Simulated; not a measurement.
MoS₂: which input changes reach the field gradients?

Cell: a COD entry, taken as it stands.

Space group P6_3/mmc (No. 194); a = 3.1690, c = 12.3240 Å, γ = 120.00°.

| site | Wyckoff | site symmetry | x | y | z |
| --- | --- | --- | --- | --- | --- |
| Mo | 2c | -6m2 | 0.3333 | 0.6667 | 0.2500 |
| S | 4f | 3m. | 0.3333 | 0.6667 | 0.6230 |

One atom of each set is listed.

Reference run. Computed with an electronic-structure code: DFT, PBE, plane waves and PAW, scalar-relativistic, collinear spin, 420 eV cutoff, Γ-centred 11×11×3 k-points, Fermi–Dirac smearing 0.02 eV. Start moments as typed (μB): 2 on each Mo, none on the rest.

It gives V_zz (10²¹ V/m²) Mo -7.53 (η 0.00), S -5.24 (η 0.00). Each of these runs changes the input as listed (caps on SCF iterations aside):

A. hamiltonian.hubbard: not typed → {sites: [{species: Mo, l: d, u_eff: 3.0}], double_counting: amf}
B. hamiltonian.xc: pbe → lda; scf.mixing.algorithm: not typed → anderson; scf.mixing.beta: not typed → 0.3; accuracy: not typed → medium
C. kpoints.mp_grid.shift: not typed → [0.5, 0.5, 0.5]
D. scf.occupations.method: fermi_dirac → cold; scf.occupations.width: 0.02 → 0.01; scf.convergence.dr2_threshold: not typed → 1e-08

(1) Which of these changes matter for the gradients?

Results:

(1) 

```csv
run,Mo V_zz (η),S V_zz (η),"largest change of a gradient tensor, all atoms",note
A,-8.48 (0.00),-5.37 (0.00),0.95,converged
B,-7.64 (0.00),-5.26 (0.00),0.11,converged; another functional
C,-7.53 (0.00),-5.24 (0.00),0.00,converged; the mesh lowers the symmetry
D,-7.53 (0.00),-5.24 (0.00),0.00,converged
```

Run A moves them most, on Mo (V_zz from -7.53 to -8.48).

Run B changes hamiltonian.xc, accuracy together, so the table can't tell their shares apart.

On the reference run: Without spin–orbit coupling (the program notes it for Mo) the gradients can shift by some per cent, and by up to a factor of two, as the program warns. The start moments die out, and the run ends without spin.

Run times: 5 timed runs behind this (inputs of 6 atoms) took 3 to 5.6 s of wall time each (median 3.6 s), on 4 threads of AMD EPYC 9R45 (Zen 5). Launch command: `dft run input.yaml --threads 4 --pin off --max-ram 10240MiB --backend cpu --events-out ev --progress --plain --runs-dir out`. The hosts were shared, and the program was a development build.
